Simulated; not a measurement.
As₂Ru:
```
As2Ru
1.0
    5.48287     0.00000     0.00000
    0.00000     6.23879     0.00000
    0.00000     0.00000     3.01018
As Ru
4 2
Cartesian
  1.80409   5.39906   1.50509
  3.67878   0.83972   1.50509
  4.54552   3.95912   0.00000
  0.93735   2.27967   0.00000
  2.74144   3.11939   1.50509
  0.00000   0.00000   0.00000
```

Relaxed with PBE. Special points in fractions of this cell's reciprocal vectors: Γ (0.000, 0.000, 0.000); X (0.500, 0.000, 0.000); S (0.500, 0.500, 0.000); Y (0.000, 0.500, 0.000); Z (0.000, 0.000, 0.500); U (0.500, 0.000, 0.500); R (0.500, 0.500, 0.500); T (0.000, 0.500, 0.500).

Question: List the band energies nearest the valence-band maximum at these points for DFT-PBE with PAW potentials.

Answer: In eV from the valence-band maximum; about four levels below and three above (degenerate sets whole), none deeper than 8.9 eV; points with the same levels are listed once.

| k | below | above |
|---|---|---|
| Γ | -1.01 -0.49 -0.42 -0.30 | 2.02 2.56 3.70 |
| X | -0.78 -0.78 -0.46 -0.46 | 3.39 3.39 4.05 4.05 |
| S | -0.60 -0.60 -0.35 -0.35 | 1.92 1.92 4.18 4.18 |
| Y | -0.52 -0.52 -0.36 -0.36 | 2.89 2.89 3.16 3.16 |
| Z | -1.05 -1.05 -0.55 -0.55 | 1.09 1.09 2.60 2.60 |
| U | -1.58 -1.58 -0.92 -0.92 | 1.64 1.64 2.67 2.67 |
| R | -1.37 -1.37 -0.10 -0.10 | 1.18 1.18 2.88 2.88 |
| T | -1.56 -1.56 -0.08 -0.08 | 1.07 1.07 1.28 1.28 |

Space group Pnnm. The workflow started from a Materials Project entry (that database holds measured and hypothetical structures alike); the Crystallography Open Database files this formula in space group No. 58, but the cells were not matched. Its standing as an ambient phase is unchecked. The PBE relaxation kept the symmetry of its start; its stability against distortions is not shown here. No spin polarisation was allowed. Spin–orbit coupling is left out wherever it is not named.

Potentials: the later of the program's two PAW sets.
